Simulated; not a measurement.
One crystal and one scan (energy against volume) at two levels, PBE (plane waves to 420 eV, PAW, scalar-relativistic) and r2SCAN (plane waves to 500 eV, PAW, scalar-relativistic), each from its own relaxed cell and on its own mesh. The cell shown is that of PBE.

hypothetical YbSi2 (fluorite)

```
CELL_PARAMETERS angstrom
      0.00000     3.22867     3.22867
      3.22867     0.00000     3.22867
      3.22867     3.22867     0.00000
ATOMIC_POSITIONS crystal
  Yb 0.00000 0.00000 0.00000
  Si 0.25000 0.25000 0.25000
  Si 0.75000 0.75000 0.75000
```

E(V) scan at fixed shape, V₀ the volume above. Symmetry pins the atoms to their sites.

The energy includes the smearing's −TS. The PAW data are the program's earlier set. YbSi2 is run without spin polarisation. YbSi2 was placed on the fluorite prototype; in this space group it isn't among the measured cells at hand, so it is a hypothetical phase, unless it forms under other conditions. YbSi2 was relaxed with its symmetry unable to fall. The filling of the f shell was not checked against other fillings, so treat energies with care. Percentages come from the unrounded values. Both scans cover V/V₀ from 0.840 to 1.160.

```json
[
 {"quantity": "Lattice constant a (Å)", "PBE": "6.457", "r2SCAN": "6.432", "PBE − r2SCAN": "+0.025 (+0.4 %)"},
 {"quantity": "Pressure at the smallest volume (GPa)", "PBE": "12.6", "r2SCAN": "13.0", "PBE − r2SCAN": "-0.4 (-4 %)"},
 {"quantity": "Energy cost of the largest compression (meV/atom)", "PBE": "122", "r2SCAN": "126", "PBE − r2SCAN": "-4 (-3 %)"},
 {"quantity": "Energy cost of the largest expansion (meV/atom)", "PBE": "70", "r2SCAN": "74", "PBE − r2SCAN": "-4 (-5 %)"},
 {"quantity": "Bulk modulus B₀ (third-order Birch-Murnaghan fit) (GPa)", "PBE": "50.6", "r2SCAN": "53.6", "PBE − r2SCAN": "-3.0 (-5.5 %)"},
 {"quantity": "Pressure derivative B₀′ (fit)", "PBE": "4.1", "r2SCAN": "3.9", "PBE − r2SCAN": "+0.2 (+6 %)"},
 {"quantity": "Pressure for 5 % compression (fit) (GPa)", "PBE": "2.9", "r2SCAN": "3.0", "PBE − r2SCAN": "-0.1 (-5 %)"}
]
```

PBE gives the higher value for: lattice constant a. PBE gives the lower value for: pressure at the smallest volume; energy cost of the largest compression; energy cost of the largest expansion; bulk modulus B₀. Neither level is exact: the differences show how much the result hangs on the functional.

ΔE (meV/atom), each from the relaxed starting cell of its own level:

| V/V₀ | PBE | r2SCAN |
|---|---|---|
| 0.840 | 122 | 126 |
| 0.880 | 64 | 66 |
| 0.920 | 26 | 27 |
| 0.960 | 6 | 6 |
| 1.000 | 0 | 0 |
| 1.040 | 5 | 6 |
| 1.080 | 20 | 21 |
| 1.120 | 42 | 44 |
| 1.160 | 70 | 74 |

(Under strain, the slope of the energy per volume gives the stress and its curvature an elastic modulus.)
